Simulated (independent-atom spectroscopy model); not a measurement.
# X-ray reflectivity of Ag / GaAs

Calculated: specular X-ray reflectivity by Parratt recursion with Névot-Croce roughness and Henke factors; no beam divergence or background; θ is the grazing angle of incidence, not 2θ. Photon energy 8047.8 eV; layers from the top.

```tsv
layer	density (g/cm³)	thickness (nm)	roughness of its top (nm)
Ag	9.99	9.8	0.76
GaAs	5.32	substrate	0.47
```

| θ (°) | log₁₀ R |
| --- | --- |
| 0.1 | -0.02 |
| 0.15 | -0.03 |
| 0.2 | -0.04 |
| 0.25 | -0.06 |
| 0.3 | -0.09 |
| 0.35 | -0.16 |
| 0.4 | -0.27 |
| 0.45 | -0.46 |
| 0.5 | -0.79 |
| 0.55 | -1.30 |
| 0.6 | -2.04 |
| 0.65 | -2.29 |
| 0.7 | -2.03 |
| 0.75 | -1.96 |
| 0.8 | -2.04 |
| 0.85 | -2.25 |
| 0.9 | -2.61 |
| 0.95 | -3.17 |
| 1 | -3.90 |
| 1.05 | -3.52 |
| 1.1 | -3.20 |
| 1.15 | -3.09 |
| 1.2 | -3.13 |
| 1.25 | -3.29 |
| 1.3 | -3.58 |
| 1.35 | -4.08 |
| 1.4 | -5.16 |
| 1.45 | -5.09 |
| 1.5 | -4.37 |
| 1.55 | -4.13 |
| 1.6 | -4.09 |
| 1.65 | -4.17 |
| 1.7 | -4.36 |
| 1.75 | -4.69 |
| 1.8 | -5.23 |
| 1.85 | -5.91 |
| 1.9 | -5.53 |
| 1.95 | -5.17 |
| 2 | -5.03 |
| 2.05 | -5.03 |
| 2.1 | -5.13 |
| 2.15 | -5.32 |
| 2.2 | -5.61 |
| 2.25 | -5.93 |
| 2.3 | -6.11 |
| 2.35 | -6.04 |
| 2.4 | -5.93 |
| 2.45 | -5.89 |
| 2.5 | -5.93 |
| 2.55 | -6.03 |
| 2.6 | -6.19 |
| 2.65 | -6.38 |
| 2.7 | -6.56 |
| 2.75 | -6.65 |
| 2.8 | -6.68 |
| 2.85 | -6.69 |
| 2.9 | -6.72 |
| 2.95 | -6.79 |
| 3 | -6.89 |
| 3.05 | -7.01 |

The reflectivity stays below one half from 0.45° on. Away from its ends the grid shows 5 minima deeper than 0.02 in log₁₀ R, and log₁₀ R is -7.0 at 3.05°.
